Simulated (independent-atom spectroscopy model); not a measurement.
Calculated thin-foil intensities (RBEB ionisation, xraylib yields and rates) for an ideal detector. Only a fixed set of main lines is modelled (Kα, Kβ; from Sc Lℓ, Lη, Lα, Lβ1-4,6,15, Lγ1-3; from Gd Mα and Mβ, which are rough), and Siegbahn partners within 80 eV are merged at their weighted mean. Lines under 0.5 % are left out. Conditions: 200 keV beam, spectrum up to 20 keV.

Question: Which composition gives this spectrum?

| energy (keV) | relative intensity |
| --- | --- |
| 1.709 | 100.0 |
| 1.766 | 31.3 |
| 2.121 | 17.7 |
| 2.203 | 9.5 |
| 2.307 | 10.6 |
| 2.464 | 0.66 |
| 7.173 | 2.5 |
| 8.140 | 55.1 |
| 8.428 | 0.62 |
| 8.494 | 0.59 |
| 9.213 | 4.4 |
| 9.316 | 0.61 |
| 9.343 | 23.2 |
| 9.488 | 5.5 |
| 9.628 | 1.2 |
| 9.651 | 9.7 |
| 9.713 | 10.6 |
| 10.895 | 4.3 |
| 11.205 | 0.54 |
| 11.251 | 2.5 |
| 11.443 | 4.2 |
| 11.583 | 2.2 |
| 11.610 | 0.62 |
| 13.382 | 0.82 |

In this model the signal per atom, relative to the largest, is 1.00 for the peak at 1.709, 0.886 for the peak at 2.121, 0.532 for the peak at 2.307.

A. Ta₃Au₂S
B. Ta₁₀AuS
C. Ta₁₀Au₂S
D. Ta₅AuS

Answer: D. Assignments: 1.709 Ta Mα1,2, 1.766 Ta Mβ, 2.121 Au Mα1,2, 2.203 Au Mβ, 2.307 S Kα1,2, 2.464 S Kβ1,3, 7.173 Ta Lℓ, 8.140 Ta Lα1,2, 8.428 Ta Lη, 8.494 Au Lℓ, 9.213 Ta Lβ4, 9.316 Ta Lβ6, 9.343 Ta Lβ1, 9.488 Ta Lβ3, 9.628 Au Lα2, 9.651 Ta Lβ2,15, 9.713 Au Lα1, 10.895 Ta Lγ1, 11.205 Au Lβ4, 11.251 Ta Lγ2,3, 11.443 Au Lβ1, 11.583 Au Lβ2,15, 11.610 Au Lβ3, 13.382 Au Lγ1. Intensity over signal per atom gives Ta 100.0/1.00 ≈ 100, Au 17.7/0.886 ≈ 20, S 10.6/0.532 ≈ 20, in the ratio 5 : 1 : 1.
